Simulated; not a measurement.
The relaxed structure here is a generated cell of Cd: the first start was made by placing the elements on the sites of a structure type, and the end was not matched to a known phase here, so it may be hypothetical. Known forms of Cd include space group No. 194.

One stationary structure of Cd. Calculation: r2SCAN (plane waves to 500 eV, PAW, scalar-relativistic).

```
CELL_PARAMETERS angstrom
     -1.95496     1.95496     1.45687
      1.95496    -1.95496     1.45687
      1.95496     1.95496    -1.45687
ATOMIC_POSITIONS crystal
  Cd 0.50000 0.50000 0.00000
```

Q: Find the space group and the Wyckoff positions (tolerance 0.01 Å).

A: Space group I4/mmm (No. 139); a = 3.910 Å, b = 3.910 Å, c = 2.914 Å, α = 90.00°, β = 90.00°, γ = 90.00°

```tsv
atom	site	symmetry	x	y	z
Cd	2b	4/mmm	0.0000	0.0000	0.5000
```

This is the AFLOW prototype A_tI2_139_a (A_a).

Q: Give the shortest distances between elements (the closest pairs, up to four, under 3.6 Å).

A: Cd–Cd 2.91 Å.

- Volume per atom: 22.27 Å³
- Band gap: zero (metallic)
- Density of states at the Fermi level: about 0.29 states/eV/atom (0.05 eV Fermi–Dirac broadening, 20×20×20 k-mesh)

No spin polarisation in the result.

The run could not lose the symmetry of its start, so the end can be a saddle point.
